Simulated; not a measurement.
# SiNiBi with scf.algorithm changed

Level of theory: PBE, no spin polarisation, scalar-relativistic; plane waves to 420 eV (PAW set soft_2), k-mesh 10×10×10. These are the settings of the reference run.

Cell:

```yaml
crystal:
  lattice:
    - [-2.14050, 2.14050, 6.33203]
    - [2.14050, -2.14050, 6.33203]
    - [2.14050, 2.14050, -6.33203]
  atoms:
    - { symbol: Bi, position: [0.50332, 0.50332, 0.00000] }
    - { symbol: Bi, position: [0.25332, 0.75332, 0.50000] }
    - { symbol: Ni, position: [0.65661, 0.15661, 0.50000] }
    - { symbol: Ni, position: [0.90661, 0.90661, 0.00000] }
    - { symbol: Si, position: [0.08635, 0.08635, 0.00000] }
    - { symbol: Si, position: [0.83635, 0.33635, 0.50000] }
```

The reference run of this cell is solved again as a single point with these keys changed:

| key | reference run | changed run |
| --- | --- | --- |
| scf.algorithm | not typed | direct_min |

Question: How far do the results move?

Answer: 

```
                                    quantity  reference run  changed run
energy, changed less reference (meV an atom)              0          0.0
                              pressure (GPa)            0.0          0.0
                        largest force (eV/Å)           0.01         0.01
                        gap on the mesh (eV)           0.00         0.00
```

The results hardly move, so this setting matters little here, or the typed value is the one that the program takes anyway. It took 6 iterations from the trained starting density.

Caveats: the reference run: a metal with Cr, Mn, Fe, Co or Ni was run without spin, and may be magnetic; a single point, atoms not relaxed again.

Run times: of two timed runs behind this (inputs of 6 atoms), the shorter needed 22 s of wall time and the longer 31 s, on 8 threads of Arm Neoverse V2. Of these: PBE cell relaxation, 31 s. Launch command: `dft run input.yaml --threads 8 --pin off --max-ram 14336MiB --backend cpu --events-out ev --progress --plain --runs-dir out`. The hosts were shared with other jobs. The program was a development build.
